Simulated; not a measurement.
Li (hcp (Mg type)), relaxed with LDA (plane waves, PAW): a = 2.991 Å, b = 2.991 Å, c = 4.895 Å, α = 90.00°, β = 90.00°, γ = 120.00°.

```
Quantity                              Value
------------------------------------  -----
B₀ by P(V) fit (GPa)                   15.0
K_Hill (GPa)                           15.0
G_Hill (GPa)                            5.8
highest Γ mode, no LO–TO term (cm⁻¹)    329
Θ_D (K)                                 388
```

### Question
The same phase is relaxed and computed with r²SCAN in the same code. What are the cell and these values now?

### Answer
a = 3.0928 Å, b = 3.0928 Å, c = 5.0642 Å, α = 90.00°, β = 90.00°, γ = 120.00°.

- B₀ by P(V) fit (GPa) = 13.0
- K_Hill (GPa) = 13.0
- G_Hill (GPa) = 5.3
- highest Γ mode, no LO–TO term (cm⁻¹) = 322
- Θ_D (K) = 375

Not the usual ambient phase: Li, hcp (Mg type). All cells were relaxed under the symmetry of their starts (and spin orders); stability against distortions was not tested throughout.

Potentials: the later of the program's two PAW sets.

The program is a plane-wave DFT code.
